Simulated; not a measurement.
# Energy ranking of ReSbP structures

The calculation used DFT PBE, scalar-relativistic, plane waves, PAW. Settings: cutoff 420 eV, Γ-centred meshes spaced at most about 0.3 Å⁻¹, and about 0.25 Å⁻¹ or finer for metals (2π included), Gaussian smearing. Spin is collinear in cells that carry moments; the others ran without spin or lost their moments.

Energies over the elements count from the elements' standard structures at the same level, with no fitted energy shifts. The references include black phosphorus.

All energies are static (0 K, no zero-point motion). Larger cells and other orderings weren't all tried, so the list isn't exhaustive. These runs have no spin–orbit coupling, which can matter for Re and Sb. The reference form of P is held partly by dispersion forces, which this level lacks. The magnetic state reached may not be the lowest.

Invented guesses were relaxed alike, and ends that match in structure, energy and magnetic state were merged. ΔE counts from the first row. Coordination counts P or Sb atoms around Re (for each partner element, those within 1.25 times its shortest distance or 1.15 times the sum of covalent radii, where it is the nearest in units of that sum or under 1.3; a plus sign parts groups by distance over the sum of covalent radii; a slash parts the counts of unlike sites). The ends were matched against large subsets of the Crystallography Open Database and the Materials Project, so a missing match doesn't prove that a structure is unreported.

| # | reached from | type and space group | atoms | Å³/atom | coordination | ΔE (meV/atom) | gap on mesh (eV) | moments | in databases |
| --- | --- | --- | --- | --- | --- | --- | --- | --- | --- |
| 1 | NaHS type (R3m) | R3m (No. 160) | 3 | 20.5 | Re 7 | 0 | 0.00 | none | no match |
| 2 | EuAgP type (P6_3/mmc) | P6_3/mmc (No. 194) | 6 | 19.9 | Re 3+6 | 189 | 0.00 | none | no match |
| 3 | SrPPt type (P-6m2) | P-6m2 (No. 187) | 3 | 20.0 | Re 3+6 | 333 | 0.00 | none | no match |
| 4 | random cell | P6/mmm (No. 191) | 6 | 27.2 | Re 2/8 | 1059 | 0.00 | parallel, 1.9 μB | no match |
| 5 | random cell | P4/mmm (No. 123) | 3 | 24.2 | Re 2 | 1906 | 0.00 | parallel, 1.8 μB | no match |

The lowest: Space group R3m (No. 160), trigonal, a = 3.986 Å, c = 13.380 Å. Re is surrounded by 3 P at 2.33 Å and 4 Sb at 2.76–2.86 Å; around Sb lie 4 Re at 2.76–2.86 Å, 3 P at 3.09 Å and 3 P at 3.33 Å; P has 3 Re at 2.33 Å, 3 Sb at 3.09 Å and 3 Sb at 3.33 Å. Its energy over the elements is +0.11 eV/atom. It can't be a ground state, since the elements alone are lower. An observed structure of this formula, if there is one, may be missing.

```yaml
crystal:
  lattice:
    - [1.99300, 1.15066, 4.46007]
    - [-1.99300, 1.15066, 4.46007]
    - [0.00000, -2.30132, 4.46007]
  atoms:
    - { symbol: Re, position: [0.08808, 0.08808, 0.08808] }
    - { symbol: Sb, position: [0.88151, 0.88151, 0.88151] }
    - { symbol: P, position: [0.39441, 0.39441, 0.39441] }
```

The second: Space group P6_3/mmc (No. 194), hexagonal, a = 3.944 Å, c = 8.853 Å. Around Re lie 3 P at 2.28 Å and 6 Sb at 3.18 Å; Sb is surrounded by 6 P at 3.18 Å and 6 Re at 3.18 Å; around P lie 3 Re at 2.28 Å and 6 Sb at 3.18 Å. Counting P or Sb atoms around Re, the first has Re 7 and the second has Re 3+6. Cells relaxed within their symmetry can be saddle points. Some structure types and database cells were kept out of the candidates from the start, so a known form may be missing.
